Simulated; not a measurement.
The relaxed structure here is a generated cell of CuI: the first start was made by placing the elements on the sites of a structure type, and the end was not matched to a known phase here, so it may be hypothetical. Known forms of CuI include space group No. 216.

The end point of a relaxation of CuI. Space group P-6m2 (No. 187), AFLOW prototype AB_hP2_187_d_a (B_h, as in WC). Level of theory: PBEsol (plane waves to 420 eV, PAW, scalar-relativistic).

```cif
data_CuI
_chemical_formula_sum 'Cu1 I1'
_space_group_name_H-M_alt 'P-6m2'
_space_group_IT_number 187
_space_group_name_Hall 'P -6 2'
_cell_length_a 3.83878
_cell_length_b 3.83878
_cell_length_c 3.59087
_cell_angle_alpha 90.000
_cell_angle_beta 90.000
_cell_angle_gamma 120.000
loop_
_atom_site_label
_atom_site_type_symbol
_atom_site_symmetry_multiplicity
_atom_site_Wyckoff_symbol
_atom_site_fract_x
_atom_site_fract_y
_atom_site_fract_z
_atom_site_occupancy
Cu1 Cu 1 a 0.00000 0.00000 0.00000 1
I1 I 1 f 0.66667 0.33333 0.50000 1
```

* **Volume per atom**: 22.91 Å³
* **Band gap**: zero (metallic)
* **Density of states at the Fermi level**: about 0.36 states/eV/atom (0.05 eV Fermi–Dirac broadening, 14×14×13 k-mesh)
* **Shortest distances**: Cu–I 2.85 Å; I–I 3.59 Å; Cu–Cu 3.59 Å
* **k-mesh**: 14×14×13

Band energies at high-symmetry points (eV from the Fermi level; labels of this space group; no spin-orbit coupling), from −5 eV up to 5.0 eV:

```tsv
point	energies
Γ	-2.93 -2.93 -2.32 -2.07 -1.84 -1.84 -0.48 -0.48 0.55
M	-2.98 -2.81 -2.25 -1.87 -1.67 -1.62 0.09 2.05
K	-4.93 -2.79 -1.95 -1.89 -1.81 -1.75 0.32
A	-2.58 -2.58 -2.02 -2.02 -1.63 -0.21 -0.21 4.35
L	-3.35 -1.82 -1.75 -1.62 -1.44 -0.45 -0.05 4.32 4.79
H	-4.57 -4.38 -1.91 -1.65 -1.62 -1.32 -0.58 -0.16 1.49
```

No spin polarisation in the result.

The run could not lower the symmetry of its start; a shaken copy of this end point relaxes with PBEsol to F-43m (No. 216), 0.40 eV/atom lower.
